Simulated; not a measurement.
## Is this CdBr3 stable against decomposition?

These are results of DFT PBE, scalar-relativistic, plane waves, PAW, not measurements. Settings: cutoff 420 eV, Γ-centred meshes spaced at most about 0.3 Å⁻¹, and about 0.25 Å⁻¹ or finer for metals (2π included), Gaussian smearing. No spin polarisation.

The zero of energy is the elements' standard structures at the same level; no fitted shifts are applied. The references include crystalline Br.

These are static total energies at zero pressure. No dispersion correction is applied, so the spacing and binding between layers, chains or molecules are poorly described (CdBr2 R-3m). The reference form of Br is held partly by dispersion forces, which this level lacks.

The competitors are the elements and 1 reference phase of this chemical system (from databases or known types: CdBr2), relaxed at the same level; other known phases may be missing.

The candidate was reached from: random cell.

```cif
data_structure
_symmetry_space_group_name_H-M 'Pm-3m'
_symmetry_Int_Tables_number 221
_cell_length_a 8.0875
_cell_length_b 8.0875
_cell_length_c 8.0875
_cell_angle_alpha 90.000
_cell_angle_beta 90.000
_cell_angle_gamma 90.000
_cell_volume 528.99
loop_
_atom_site_label
_atom_site_type_symbol
_atom_site_symmetry_multiplicity
_atom_site_Wyckoff_symbol
_atom_site_fract_x
_atom_site_fract_y
_atom_site_fract_z
_atom_site_occupancy
Cd1 Cd 1 b 0.50000 0.50000 0.50000 1
Cd2 Cd 1 a 0.00000 0.00000 0.00000 1
Br1 Br 6 f 0.84131 0.50000 0.50000 1
```

**Question.** Is it stable, and against what?

**Answer.** Not stable. Its formation energy is 0.034 eV/atom. The lowest competing mixture at this composition is this:

| phase | space group | source | share of atoms | ΔE_f (eV/atom) |
| --- | --- | --- | --- | --- |
| Br | - | element | 0.2500 | 0.000 |
| CdBr2 | R-3m (No. 166) | Materials Project | 0.7500 | -0.887 |

The mixture lies at -0.665 eV/atom, and the candidate lies 0.70 eV/atom above it. The candidate matches no cell in the subsets of the Crystallography Open Database and the Materials Project at hand. A phase this far over the hull is unlikely to be made. It holds Br–Br pairs (shortest 2.57 Å).
